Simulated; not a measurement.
# NaAl3: what symmetry allows forces and stress to be

```yaml
crystal:
  lattice:
    - [4.17054, -0.16457, 0.16457]
    - [-0.16457, 4.09454, -0.16879]
    - [0.16457, -0.16879, 4.09454]
  atoms:
    - { symbol: Na, position: [0.00000, 0.97942, 0.97942] }
    - { symbol: Al, position: [0.00000, 0.54134, 0.54134] }
    - { symbol: Al, position: [0.49101, 0.99662, 0.48261] }
    - { symbol: Al, position: [0.50899, 0.48261, 0.99662] }
```

Theory: DFT PBE, scalar-relativistic, plane waves, PAW.

Cutoff 420 eV; k points 10×10×10 on the computed 4-atom cell (Γ-centred); Gaussian smearing, width 0.10 eV; no spin polarisation.

This distorted cell has space group C2, with 2 operations.

Without a calculation: in which directions can each atom feel a force?

A force must be left unchanged by every operation that keeps its atom in place, so it lies in the space that those operations leave fixed. Atoms that the group maps onto each other feel forces of one size.
```
atom site symmetry operations at the site equivalent to atom allowed force (Cartesian)
 Na1              2                       2                   1   along (0.00, 0.71, 0.71)
 Al2              2                       2                   2   along (0.00, 0.71, 0.71)
 Al3              1                       1                   3              any direction
 Al4              1                       1                   3              any direction
```

That leaves 5 independent force components of 12, tied by 1 condition that the forces sum to zero, so 4 remain. A relaxation in this cell that keeps the symmetry moves the atoms in these directions alone.

And the stress tensor?

It must be invariant under the point group, which leaves 4 independent components: yy = zz. Further linear relations between components hold in this frame.

Do the computed values obey this?

Yes. Forces (eV/Å):
```
Na1  0.000  1.235  1.235
Al2  0.000 -1.519 -1.519
Al3  0.375  0.291 -0.007
Al4 -0.375 -0.007  0.291
```

Stress (GPa, compression positive, xx yy zz yz xz xy): 5.98 8.70 8.70 5.81 -4.15 4.15. The program imposes the same operations on density, forces and stress, so this confirms the analysis and is no independent test of the calculation.

Run time: the PBE single point behind this (4 atoms in its input) took 35 s of wall time on one thread (processor not recorded). The command was `dft run input.yaml --threads 1 --pin off --max-ram 1331MiB --backend cpu --events-out ev --progress --plain --runs-dir out`. The program was a development build.
